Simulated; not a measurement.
Property card for La2TaReN6

La2TaReN6:
```xyz
10
Lattice="0.0000 4.0074 4.0074 4.0074 0.0000 4.0074 4.0074 4.0074 0.0000" Properties=species:S:1:pos:R:3 pbc="T T T"
La     2.0037     2.0037     2.0037
La     6.0112     6.0112     6.0112
Ta     4.0074     4.0074     4.0074
Re     0.0000     0.0000     0.0000
N      4.0074     4.0074     6.0536
N      4.0074     4.0074     1.9613
N      6.0536     4.0074     4.0074
N      1.9613     4.0074     4.0074
N      4.0074     6.0536     4.0074
N      4.0074     1.9613     4.0074
```

Space group Fm-3m (No. 225); conventional cell a = b = c = 8.015 Å, α = β = γ = 90.00°.

Method: plane-wave PAW r²SCAN. Structure relaxed to zero pressure with the same functional. Other levels are named where they apply.

### Cell and energy

```
Quantity                                                       Value
-----------------------------------------------------  -------------
Volume per atom                                             12.87 Å³
Density                                                   9.40 g/cm³
Formation energy from the elements (no fitted shifts)  -1.14 eV/atom
```

### Electronic structure

```
Property                                                                    Result
------------------------------------  --------------------------------------------
Electronic character                                             metallic (no gap)
Density of states at the Fermi level  0.19 states/eV per atom (mean over ±0.08 eV)
Gap with spin–orbit coupling                                       none (metallic)
```

### Magnetism

```
Quantity                                          Result
--------------  ----------------------------------------
Magnetic order  non-magnetic (starting moments vanished)
```

### Mechanics

```
Item                                 Result
----------------------------------  -------
Bulk modulus (Birch–Murnaghan fit)  248 GPa
Pressure derivative B′                  4.3
```

### Charges

```
Property                                        Result
-------------  ---------------------------------------
Bader charges  La +2.01, Ta +2.62, Re +2.50, N -1.52 e
```

The start of the workflow was typed in or built on a structure type; neither database checked (COD, Materials Project) lists it. Its standing as an ambient phase is unchecked. The cell was relaxed with r²SCAN under the symmetry of its start; whether a distortion lowers the energy is not shown. The workflow began spin-polarised and lost its moments. The references are the lowest solids computed at this level, not always the standard phases (solids in place of the gases). Spin–orbit coupling is left out wherever it is not named.

Potentials: the later of the program's two PAW sets.
